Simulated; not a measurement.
Data:

Starting cell, LiMgBN₂ (space group I-4m2):

```
LiMgBN2
1.0
   -1.88481     1.88481     4.42999
    1.88481    -1.88481     4.42999
    1.88481     1.88481    -4.42999
Li Mg B N
1 1 1 2
Direct
  0.25000   0.75000   0.50000
  0.75000   0.25000   0.50000
  0.50000   0.50000   0.00000
  0.65085   0.65085   0.00000
  0.34915   0.34915   0.00000
```

In each cell atom 4 (N, nearest neighbour B at 1.337 Å; its periodic images, 3.8 Å or more away, move with it) moves by s·(0.000, 0.000, 1.000) (along Cartesian z), the rest being held.

These are r2SCAN (plane waves to 500 eV, PAW, scalar-relativistic) values and carry that method's errors. k mesh 10×10×10 (Γ-centred), Fermi-Dirac smearing 0.05 eV. The energy includes the smearing's −TS. LiMgBN2 was relaxed with its symmetry unable to fall. This structure of LiMgBN2 comes from the Materials Project and wasn't matched to a measured cell, so whether it has been observed is unchecked. ΔE is measured from the undisplaced structure.

The scan covers s from -0.130 to 0.130 Å in 11 points.

Is the energy the same for displacements of ±0.130 Å, and if not, which side lies higher?

Not even: the negative side lies higher at ±0.130 Å. With its periodic images moving along, the atom's site symmetry in this cell is mm2.

What is the energy change at s = 0.130 Å?

351 meV/cell.

What force acts on the atom along the line at s = -0.130 Å?

9.88 eV/Å.

What is the force constant k = d²E/ds² of this move at s = 0?

52.4 eV/Å².

(A displaced cell: forces are minus the slopes of the energy, force constants its curvatures, and phonons follow from these.)
